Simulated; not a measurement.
The relaxed structure here is a generated cell of Al: the first start was made by placing the elements on the sites of a structure type, and the end was not matched to a known phase here, so it may be hypothetical. Known forms of Al include space group No. 225.

One stationary structure of Al. Space group Pm-3n (No. 223). Method: PBEsol (plane waves to 420 eV, PAW, scalar-relativistic).

```cif
data_Al8
_chemical_formula_sum 'Al8'
_space_group_name_H-M_alt 'Pm-3n'
_space_group_IT_number 223
_space_group_name_Hall '-P 4n 2 3'
_cell_length_a 5.10197
_cell_length_b 5.10197
_cell_length_c 5.10197
_cell_angle_alpha 90.000
_cell_angle_beta 90.000
_cell_angle_gamma 90.000
loop_
_atom_site_label
_atom_site_type_symbol
_atom_site_symmetry_multiplicity
_atom_site_Wyckoff_symbol
_atom_site_fract_x
_atom_site_fract_y
_atom_site_fract_z
_atom_site_occupancy
Al1 Al 6 c 0.00000 0.50000 0.25000 1
Al2 Al 2 a 0.00000 0.00000 0.00000 1
```

```json
{
  "volume_per_atom": "16.60 Å³",
  "density": "2.70 g/cm³",
  "band_gap": "no gap (metallic)",
  "Density of states at the Fermi level": "about 0.44 states/eV/atom (0.05 eV Fermi–Dirac broadening, 9×9×9 k-mesh)",
  "shortest_distances": "Al–Al 2.55 Å",
  "k-mesh": "9×9×9"
}
```

No spin polarisation in the result.

The run could not lose the symmetry of its start, so the end can be a saddle point.

All atoms sit on sites fixed by symmetry, so only the cell could relax.
